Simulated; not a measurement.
Here is the system:

PtS:
```
CELL_PARAMETERS angstrom
      3.47541     0.00000     0.00000
      0.00000     3.47541     0.00000
      0.00000     0.00000     6.06679
ATOMIC_POSITIONS crystal
  Pt 0.50000 0.00000 0.50000
  Pt 0.00000 0.50000 0.00000
  S  0.00000 0.00000 0.75000
  S  0.00000 0.00000 0.25000
```

This is the PBEsol-relaxed structure.

### Question
All from PBEsol in a plane-wave PAW code, unless another level is named. Give the formation energy from the elements (no fitted shifts).

### Answer
-0.46 eV/atom.

### Question
And the electron effective mass with spin–orbit coupling?

### Answer
1.2, 1.7, 1.7 mₑ (principal values).

### Question
Next, the valence-band maximum?

### Answer
at M.

Space group P4_2/mmc. The workflow started from a Materials Project entry (that database holds measured and hypothetical structures alike); the Crystallography Open Database files this formula in space group No. 131, but the cells were not matched. Whether it is the stable phase at ambient conditions was not checked. The PBEsol relaxation kept the symmetry of its start; whether a distortion lowers the energy is not shown. The run is not spin-polarised. The references are the lowest solids computed at this level, not always the standard phases. Scalar-relativistic: spin–orbit coupling is off unless named, which matters more the heavier the elements.

Potentials: the later of the program's two PAW sets.

Edges and masses are those of Kohn–Sham bands, whose gap is no quasiparticle gap.
